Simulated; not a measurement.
Be2C:
```xyz
3
Lattice="0.0000 2.1339 2.1339 2.1339 0.0000 2.1339 2.1339 2.1339 0.0000" Properties=species:S:1:pos:R:3 pbc="T T T"
Be     3.2008     3.2008     3.2008
Be     1.0669     1.0669     1.0669
C      0.0000     0.0000     0.0000
```

Cartesian axes are those of the cell as given.

Give the high-frequency dielectric tensor and the Born effective charge tensors of the independent atoms from DFPT, DFT-LDA with PAW potentials.


ε∞:
```
6.84  0.00  0.00
0.00  6.84  0.00
0.00  0.00  6.84
```
Z* of atom 1 (Be), rows: field, columns: displacement, in e:
```
1.52  0.00  0.00
0.00  1.52  0.00
0.00  0.00  1.52
```
Z* of atom 3 (C), rows: field, columns: displacement, in e:
```
-3.04   0.00   0.00
 0.00  -3.04   0.00
 0.00   0.00  -3.04
```

Space group Fm-3m (fluorite or antifluorite type). Symmetry was held in the LDA relaxation.

Potentials: the earlier of the program's two PAW sets. The files were generated under PBE; for other functionals the program regenerates the frozen cores, and for LDA and PBEsol the local potential too.
